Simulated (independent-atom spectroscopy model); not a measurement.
# Na₃Ca₃AlAs₄: photoelectron survey

Material: Na₃Ca₃AlAs₄, density 3.047 g/cm³ (from a DFT-relaxed cell). Simulated survey. Each area is atoms × Dirac-Hartree-Slater cross section × dipole angular factor (unpolarised light) × TPP-2M mean free path, with flat transmission and tabulated elemental binding energies, so there are no chemical shifts. The TPP-2M gap parameter is set to 0, which shortens the paths if the solid is an insulator. Listed are full shells bound by more than 14 eV, with kinetic energy above 150 eV and area above 1 % of the strongest (a doublet is listed only if both partners pass the cuts on binding and kinetic energy, and then whole if its stronger partner passes 1 %); Auger lines and the 2s levels of N, O and F are left out, and shallow levels are bands in real solids.

Conditions: photon energy 1486.7 eV, 90° between source and analyser.

| binding energy (eV) | assignment | relative intensity |
| --- | --- | --- |
| 25.4 | Ca 3p | 13.2 |
| 30.5 | Na 2p | 4.6 |
| 41.7 | As 3d | 60.0 |
| 44.3 | Ca 3s | 10.4 |
| 63.5 | Na 2s | 12.4 |
| 72.6 | Al 2p | 4.3 |
| 117.8 | Al 2s | 7.1 |
| 141.2 | As 3p3/2 | 93.2 |
| 146.2 | As 3p1/2 | 48.1 |
| 204.7 | As 3s | 47.9 |
| 346.2 | Ca 2p3/2 | 72.1 |
| 349.7 | Ca 2p1/2 | 36.9 |
| 438.4 | Ca 2s | 60.3 |
| 1070.8 | Na 1s | 100.0 |

Q: How do the shares of the listed intensity compare with the atomic fractions?

A: As: 43.7 % of the intensity, 36.4 % of the atoms; Ca: 33.8 % of the intensity, 27.3 % of the atoms; Na: 20.5 % of the intensity, 27.3 % of the atoms; Al: 2.0 % of the intensity, 9.1 % of the atoms. Subshell cross sections and mean free paths differ from peak to peak.
